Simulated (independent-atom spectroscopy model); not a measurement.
# X-ray reflectivity of ZnO / GaAs

Model calculation of the specular X-ray reflectivity by Parratt recursion with Névot-Croce roughness and Henke factors; no beam divergence or background; θ is the grazing angle of incidence, not 2θ. Photon energy 6930.3 eV; layers from the top.

```tsv
layer	density (g/cm³)	thickness (nm)	roughness of its top (nm)
ZnO	4.83	16.4	0.96
GaAs	5.32	substrate	0.85
```

```tsv
θ (°)	log₁₀ R
0.1	-0.01
0.15	-0.01
0.2	-0.02
0.25	-0.02
0.3	-0.04
0.35	-0.12
0.4	-1.02
0.45	-1.30
0.5	-1.59
0.55	-1.92
0.6	-2.18
0.65	-2.35
0.7	-2.49
0.75	-2.66
0.8	-2.88
0.85	-3.09
0.9	-3.25
0.95	-3.35
1	-3.47
1.05	-3.63
1.1	-3.83
1.15	-4.02
1.2	-4.16
1.25	-4.25
1.3	-4.36
1.35	-4.52
1.4	-4.72
1.45	-4.92
1.5	-5.05
1.55	-5.14
1.6	-5.25
1.65	-5.41
1.7	-5.62
1.75	-5.84
1.8	-5.98
1.85	-6.08
1.9	-6.18
1.95	-6.34
2	-6.57
2.05	-6.81
```

The reflectivity stays below one half from 0.4° on. Away from its ends the grid shows no minima deeper than 0.02 in log₁₀ R, and log₁₀ R is -6.8 at 2.05°.
